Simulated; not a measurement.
A run. Input:

Input:
```yaml
crystal:
  lattice:
    - [2.2046551464, 1.2728582423, 3.6025826501]
    - [-2.2046551464, 1.2728582423, 3.6025826501]
    - [0.0, -2.5457164845, 3.6025826501]
  atoms:
    - { symbol: Sn, position: [0.2479883626, 0.2479883626, 0.2479883626] }
    - { symbol: Te, position: [0.7520116374, 0.7520116374, 0.7520116374] }
kpoints:
  mp_grid: { grid: [11, 11, 11] }
hamiltonian:
  xc: lda
  pseudopotentials: { kind: paw }
scf:
  occupations: { method: fermi_dirac, width: 0.1 }
phonons:
  method: dfpt
  response_accuracy: low
  eigenvectors: true
  rigid_motions: translations
```

Output (shortened):

```
Pseudopotential: Sn, paw, valence charge 14
Pseudopotential: Te, paw, valence charge 16
Functional definition: SPW92
Crystal: 2 atoms, lattice volume = 60.658 Å³
Basis set: ecut = 420 eV, 1243 PW (Γ), exchange–correlation on 60×60×60 points (8 copies of the dense FFT grid, shifted against one another)
Bands: 19, of which v1, the nominal top of the filled ones, is band 15 counted from 1 (14 counted from 0)
Symmetry: 6 space group operations
k-points: 366 of 1331 (irreducible under 2 space group operations, time reversal used)
SCF iter   1: F=—  HF=-12707.283954 eV  |F-HF|=—  |Δ(HF+E_count)|=         —  Δρ=5.41e-3  dr2=7.43e-3  ethr=1.77e-3  ⟨swp⟩=6.0  Hψ=35696  notcnv=0
preconditioner: auto → none
SCF iter   2: F=—  HF=-12707.278743 eV  |F-HF|=—  |Δ(HF+E_count)|=   5.21e-3  Δρ=2.18e-3  dr2=1.19e-3  ethr=2.48e-5  ⟨swp⟩=2.0  Hψ=12359  notcnv=0
SCF iter   3: F=—  HF=-12707.278304 eV  |F-HF|=—  |Δ(HF+E_count)|=   4.39e-4  Δρ=2.97e-4  dr2=4.78e-5  ethr=3.96e-6  ⟨swp⟩=2.9  Hψ=12386  notcnv=0
SCF iter   4: F=—  HF=-12707.278277 eV  |F-HF|=—  |Δ(HF+E_count)|=   2.68e-5  Δρ=8.47e-5  dr2=3.55e-6  ethr=1.59e-7  ⟨swp⟩=2.0  Hψ=12444  notcnv=0
SCF iter   5: F=—  HF=-12707.278275 eV  |F-HF|=—  |Δ(HF+E_count)|=   1.29e-6  Δρ=2.52e-5  dr2=6.07e-7  ethr=1.18e-8  ⟨swp⟩=2.0  Hψ=12456  notcnv=0
SCF iter   6: F=—  HF=-12707.278276 eV  |F-HF|=—  |Δ(HF+E_count)|=   3.12e-7  Δρ=8.00e-6  dr2=5.66e-8  ethr=2.02e-9  ⟨swp⟩=2.2  Hψ=12406  notcnv=0
SCF iter   7: F=—  HF=-12707.278276 eV  |F-HF|=—  |Δ(HF+E_count)|=   1.27e-8  Δρ=2.03e-6  dr2=2.75e-9  ethr=1.89e-10  ⟨swp⟩=3.0  Hψ=12674  notcnv=0
SCF iter   8: F=—  HF=-12707.278276 eV  |F-HF|=—  |Δ(HF+E_count)|=  3.20e-10  Δρ=4.22e-7  dr2=6.67e-11  ethr=9.18e-12  ⟨swp⟩=2.0  Hψ=10602  notcnv=0
SCF iter   9: F=-12707.278276 eV  HF=-12707.278276 eV  |F-HF|=3.64e-12  |Δ(HF+E_count)|=  2.18e-11  Δρ=3.93e-8  dr2=6.18e-13  ethr=1.00e-12  ⟨swp⟩=6.9  Hψ=30800  notcnv=0
SCF 1 converged in 9 iterations: F = -12707.278276 eV  dr2 = 6.18e-13
DFPT response loops at Γ: preconditioner auto → Kerker (q_TF=auto, 2.426 Å⁻¹) (partly filled bands, converged f_vac=0.005) …
SCF converged after 9 iterations
Free energy (F): -12707.278276 eV
Harris-Foulkes:  -12707.278276 eV  (|F-HF|=3.64e-12)
Internal energy: -12707.273461 eV  (E = F + TS)
E sigma→0 (E₀):  -12707.275868 eV
Entropy (-TS):   -0.004815 eV (-2.407 meV/atom)
Fermi energy:    9.795477 eV
--- Per-component energies (eV) ---
  E_band       = -349.142184
  E_kinetic    = 369.304601
  E_local      = -2118.116599  (includes V_loc(G=0)·N_el)
  E_nonlocal   = -333.084767
  E_hartree    = 1335.225071
  E_xc         = -504.189310
  E_vxc        = -204.869433  (∫ρ·V_xc dr)
  E_paw        = -8501.930578  (= ΣΔE_a)
  E_vpaw       = -732.825876  (= ΣTr[D̂ρ^β])
  E_aug_tail   = -0.000213  (compensation charges beyond the density's cutoff)
  E_ewald      = -2955.585226
  E_core_change = 1.103559  (= ΣΔE_core)
  E_smearing   = -0.004815  (= −TS)
  E_closure    = 0.000000  (closes the sum)
  Σ components = -12707.278276   (vs F -12707.278276, Δ=0.00e0)
  [band-id]    e_kinetic+e_local+e_nonlocal+2·e_hartree+e_vxc+e_vpaw+e_augmentation_tail = -349.142144   (vs E_band -349.142184, Δ=3.92e-5)
--- Band table (eV; the first three rows and the last of 366) ---
  k-point 0: bands = ["-27.2138", "-27.2138", "-27.2076", "-27.2076", "-27.2074", "-11.9669", "-11.9669", "-11.9568", "-11.9568", "-11.9567", "-3.2561", "5.0995", "7.6212", "7.6219", "7.6219", "13.1612", "13.1746", "13.1746", "14.6121"]
  k-point 1: bands = ["-27.2138", "-27.2138", "-27.2076", "-27.2076", "-27.2074", "-11.9673", "-11.9673", "-11.9567", "-11.9563", "-11.9562", "-3.1832", "4.6627", "7.6329", "7.6340", "7.9396", "12.7467", "12.7737", "12.8073", "14.5184"]
  k-point 2: bands = ["-27.2137", "-27.2137", "-27.2075", "-27.2074", "-27.2072", "-11.9688", "-11.9687", "-11.9563", "-11.9548", "-11.9546", "-2.9705", "3.7549", "7.6751", "7.6756", "8.4947", "11.9639", "11.9788", "12.0331", "14.5886"]
  k-point 365: bands = ["-27.2136", "-27.2135", "-27.2070", "-27.2068", "-27.2067", "-11.9748", "-11.9735", "-11.9547", "-11.9495", "-11.9489", "-1.8765", "1.3474", "7.1990", "7.7799", "9.0062", "10.3241", "10.4225", "11.5471", "17.0429"]
--- Phonons (Γ-DFPT): 4 representative perturbations + reference, on 366 of 1331 k-points (Σ response iterations 10) ---
  ASR residual: 8.508e-4 → 0.000e0 eV/Å²; symmetrization residual: 3.158e-4 eV/Å²
  ASR residual per site (eV/Å²): 8.51e-4 4.09e-4
  Γ frequencies (cm⁻¹): 0.00 0.00 0.00 35.72 35.72 38.62
  non-analytic LO–TO correction: not included (Born effective charges unavailable; polar crystals: no LO–TO splitting at Γ)
```

Cost: around 4 core-minutes (rough) on shared cores.

Space group R3m (nearly rock salt). The cell lies within 0.15 Å of space group Fm-3m (rock salt), so the lower symmetry may be a remainder of the relaxation. The cell was relaxed with LDA under the symmetry of its start; of distortions, only those at the zone centre were tested. Without Born effective charges, the phonon frequencies hold no LO–TO term. With the bands partly filled by the smearing (Fermi–Dirac, 0.1 eV here), they also depend on it and on the k-mesh. Scalar-relativistic: spin–orbit coupling is off unless named, which matters more the heavier the elements.

Potentials: the later of the program's two PAW sets.

The program is a plane-wave DFT code.
